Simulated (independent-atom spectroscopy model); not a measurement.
# Ion backscattering of SrLaI₅

Material: SrLaI₅, density 4.334 g/cm³ (from a DFT-relaxed cell). Simulated ion backscattering from a thin film (Rutherford cross sections with L'Ecuyer screening, mean atomic weights, no energy loss or resonances); ideal resolution, and atoms about as light as the ion give no peak.

Input settings:

```yaml
task: "rbs"
elements: ["Sr", "La", "I"]
counts: [1, 1, 5]
density: 4.334   # g/cm^3
ion: "He"
ion_energy: 2.0   # MeV
scattering_angle: 170   # deg
```

Conditions: 2 MeV ⁴He ions, scattering angle 170°.

| energy (keV) | assignment | relative intensity | kinematic factor | cross section (b/sr) |
| --- | --- | --- | --- | --- |
| 1668 | Sr | 10.3 | 0.8340 | 1.88 |
| 1765 | I | 100.0 | 0.8823 | 3.65 |
| 1784 | La | 23.1 | 0.8919 | 4.22 |

Problem. How do the shares of the listed intensity compare with the atomic fractions?

Solution. I: 75.0 % of the intensity, 71.4 % of the atoms; La: 17.3 % of the intensity, 14.3 % of the atoms; Sr: 7.7 % of the intensity, 14.3 % of the atoms. The Rutherford cross section grows roughly as Z².
